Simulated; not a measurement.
Computed with DFT PBE, scalar-relativistic, plane waves, PAW. All cells share a 420 eV cutoff and Γ-centred k meshes spaced at most about 0.3 Å⁻¹ (about 0.25 or finer for metals, 2π included). No spin polarisation.

These are static total energies at zero pressure.

Two relaxed structures of LiAlBW:

1.

```
CELL_PARAMETERS angstrom
3.05634 0.00000 0.00000
-1.52817 2.64687 0.00000
0.00000 0.00000 7.21893
ATOMIC_POSITIONS crystal
Li 0.00000 0.00000 0.70629
Al 0.66667 0.33333 0.01321
B 0.33333 0.66667 0.21283
W 0.66667 0.33333 0.38106
```

2.

```
CELL_PARAMETERS angstrom
2.84426 0.00000 0.00000
-1.42213 2.46320 0.00000
0.00000 0.00000 7.96435
ATOMIC_POSITIONS crystal
Li 0.00000 0.00000 0.70762
Al 0.33333 0.66667 0.00560
B 0.66667 0.33333 0.20098
W 0.33333 0.66667 0.39918
```

Question: Which is lower in energy, and by how much?

Answer: Cell 1 is lower, by 134 meV/atom. Cell 1 has space group P3m1 (No. 156), 14.6 Å³/atom and no gap on its mesh; cell 2 has space group P3m1 (No. 156), 13.9 Å³/atom and no gap. The lower one is the more open, so pressure narrows the difference. Even the lower one lies +0.25 eV/atom against the reference forms of the elements (uncorrected), so neither is stable at this level. In cell 1, around Li lie 3 Al at 2.83 Å, 3 W at 2.94 Å and 6 Li at 3.06 Å; around Al lie 3 B at 2.28 Å, 1 W at 2.66 Å, 3 Li at 2.83 Å and 6 Al at 3.06 Å; around B lie 3 W at 2.14 Å and 3 Al at 2.28 Å; W has 3 B at 2.14 Å, 1 Al at 2.66 Å, 3 Li at 2.94 Å and 6 W at 3.06 Å. In cell 2, Li is surrounded by 6 Li at 2.84 Å, 3 Al at 2.89 Å and 3 W at 2.95 Å; Al has 3 B at 2.26 Å, 6 Al at 2.84 Å, 3 Li at 2.89 Å and 1 W at 3.13 Å; B has 3 Al at 2.26 Å, 3 W at 2.28 Å and 6 B at 2.84 Å; W is surrounded by 3 B at 2.28 Å, 6 W at 2.84 Å, 3 Li at 2.95 Å and 1 Al at 3.13 Å. Origin: cell 1, invented, then shaken at random and relaxed again; cell 2, invented. Shaken at random and relaxed again, cell 2 falls into cell 1, 134 meV/atom lower, so it is a saddle point or a shallow minimum.

These runs have no spin–orbit coupling, which can matter for W. Cells without such a test can be saddle points.
